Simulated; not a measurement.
AlRu:
```
CELL_PARAMETERS angstrom
      1.47405    -4.54253     0.00000
      1.47405     4.54253     0.00000
      0.00000     0.00000     4.08875
ATOMIC_POSITIONS crystal
  Al 0.59290 0.40710 0.25000
  Ru 0.86333 0.13667 0.25000
  Al 0.40710 0.59290 0.75000
  Ru 0.13667 0.86333 0.75000
```

This is the PBEsol-relaxed structure.

Question: All from DFT-PBEsol with PAW potentials, unless another level is named. Give the density of states at the Fermi level.

Answer: 0.90 states/eV per atom (mean over ±0.08 eV).

Question: And the formation energy from the elements (no fitted shifts)?

Answer: -401 meV/atom.

Space group Cmcm. The start of the workflow was typed in or built on a structure type; neither database checked (COD, Materials Project) lists it. COD files the formula under space group No. 221. Whether it is the stable phase at ambient conditions was not checked. The cell was relaxed with PBEsol under the symmetry of its start; whether a distortion lowers the energy is not shown. The run is not spin-polarised. The references are the lowest solids computed at this level, not always the standard phases. Scalar-relativistic: spin–orbit coupling is off unless named, which matters more the heavier the elements.

Potentials: the earlier of the program's two PAW sets. The files were generated under PBE; for other functionals the program regenerates the frozen cores, and for LDA and PBEsol the local potential too.
